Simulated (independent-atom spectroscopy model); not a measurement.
Calculated for a thin film: kinematic factor at the mean atomic weight, Rutherford cross section in the laboratory frame with L'Ecuyer screening, area = atoms × cross section. Energy loss, isotope splitting and nuclear resonances are left out, resolution is ideal, and atoms about as light as the ion give no peak. Conditions: 2.3 MeV ⁴He ions, scattering angle 120°.

Task: Which composition gives this spectrum?

```tsv
energy (keV)	relative intensity
1578	13.6
1903	6.5
2079	19.2
2136	100.0
```

In this model the signal per atom, relative to the largest, is 0.0583 for the peak at 1578, 0.194 for the peak at 1903, 0.576 for the peak at 2079, 1.00 for the peak at 2136.

A. Dy₂Cu₃SnS₁₄
B. Dy₂Cu₃SnS₇
C. Dy₃CuSnS₇
D. Dy₂Cu₃Sn₂S₈

Result: C. Assignments: 1578 S, 1903 Cu, 2079 Sn, 2136 Dy. Intensity over signal per atom gives S 13.6/0.0583 ≈ 230, Cu 6.5/0.194 ≈ 33, Sn 19.2/0.576 ≈ 33, Dy 100.0/1.00 ≈ 100, in the ratio 7 : 1 : 1 : 3.
